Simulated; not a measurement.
AlZnInO4 in space group R3m (No. 160; Pearson symbol hR7) at seven volumes, PBE in a plane-wave PAW code, shape and atoms relaxed at each. One row is withheld.

| V (Å³/atom) | P (GPa) | gap on the k-mesh (eV) |
|---|---|---|
| 10.544 | 18.94 | 2.13 |
| 10.891 | 11.57 | 2.00 |
| 11.239 | 5.31 | 1.88 |
| 11.586 | -0.01 | 1.77 |
| 11.934 | -4.53 | 1.66 |
| 12.281 | ? | ? |
| 12.629 | -11.61 | 1.44 |

**Question.** Fit the shown pressures and predict the withheld one.

**Answer.** P = (3/2)B₀(x^(7/2) − x^(5/2))[1 + (3/4)(B′ − 4)(x − 1)] with x = (V₀/V)^(2/3). Least squares on the six rows gives V₀ = 11.586 Å³/atom, B₀ = 163 GPa, B′ = 4.44. At V = 12.281, x = 0.9619 and P = -8.35 GPa. The run itself gave -8.37 GPa.

**Question.** Do the same for the gap.

**Answer.** A parabola in y = ln(V/V₀) gives E_g = 1.77 + (-3.8)y + (0)y² eV; at y = 0.0583 that is 1.55 eV. The run gave 1.55 eV.

The cell is a constructed one: a structure type filled with these elements; neither database checked (COD, Materials Project) lists it. Its standing as an ambient phase is unchecked. The PBE relaxation kept the symmetry of its start; its stability against distortions is not shown here. Spin–orbit coupling is left out wherever it is not named.

Potentials: the earlier of the program's two PAW sets.
